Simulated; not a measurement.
What DFT gives for FeB2

```
Fe B
1.0
     0.00000    1.97774    3.37906
     0.00000   -1.97774    3.37906
     3.48522    1.97774    0.00000
Fe B
2 4
Cartesian
  0.0000 0.0000 0.0000
  1.7426 0.9889 1.6895
  2.3212 1.9777 3.3791
  1.1641 0.0000 3.3791
  2.9067 0.9889 5.0686
  0.5785 0.9889 5.0686
```

Single point with PBE, spin-orbit coupling. Cutoff 420 eV, PAW datasets, 6×6×5 Γ-centred k mesh, fermi-dirac filling (width 0.1 eV).

The state carries no moments; the state need not be the lowest.

(1) Is the cell too large or too small?

(2) Is it stable against the elements?

(3) What is the band gap?

(4) What is the character of the valence top and the conduction bottom?

(5) Which element gives electrons and which takes them?

Origin: a known structure type with other elements, at an estimated volume, so it need not be a known compound. Caveats: atoms or cell far from equilibrium; the SCF threshold is loose for a stress.

## Answers

(1) The pressure is -21.8 GPa (compression positive), so with the atoms held at these fractions the cell would first shrink. The principal stresses -34.1, -18.5, -12.9 GPa differ, so its shape would change too.

(2) -0.07 eV an atom against the elements' usual phases (free molecules for gases, crystals otherwise, with no correction for O₂ or N₂), so it is bound against them; other compounds may still compete. Relaxing would lower it.

(3) The gap is 0.75 eV, indirect (the least direct gap found is 0.91 eV). A semilocal functional usually gives too small a gap.

(4) Within 0.7 eV of the edges, the states project mainly on Fe d (90 %) below the gap and on Fe d (71 %) and B p (25 %) above it.

(5) Bader charges in e: Fe +0.17, B -0.08. In the mean Fe gives up most and B takes most.

Time and hardware: the run behind this (6 atoms in its input) took 2.5 min (wall time) on 2 threads (processor not recorded). The program was a development build.
